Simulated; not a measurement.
AlN (rock salt), relaxed with PBE+D3(BJ) (plane waves, PAW): a = 4.0345 Å, b = 4.0345 Å, c = 4.0345 Å, α = 90.00°, β = 90.00°, γ = 90.00°.

- gap (eV): 4.69
- ΔH_f (eV/atom): -1.34
- B₀ by P(V) fit (GPa): 264
- electron conductivity mass (mₑ): 0.39

**Question.** The same phase is relaxed and computed with r²SCAN+D4 in the same code. What are the cell and these values now?

**Answer.** a = b = c = 4.0249 Å, α = β = γ = 90.00°.

gap (eV): 5.61
ΔH_f (eV/atom): -1.52
B₀ by P(V) fit (GPa): 281
electron conductivity mass (mₑ): 0.39

Not the usual ambient phase: AlN, rock salt. All cells were relaxed under the symmetry of their starts (and spin orders); stability against distortions was not tested throughout.

Potentials: the earlier of the program's two PAW sets. The files were generated under PBE; for other functionals the program regenerates the frozen cores, and for LDA and PBEsol the local potential too.

The program is a plane-wave DFT code.

Formation energies count from the lowest solids of the elements computed at the same level, not from gases.
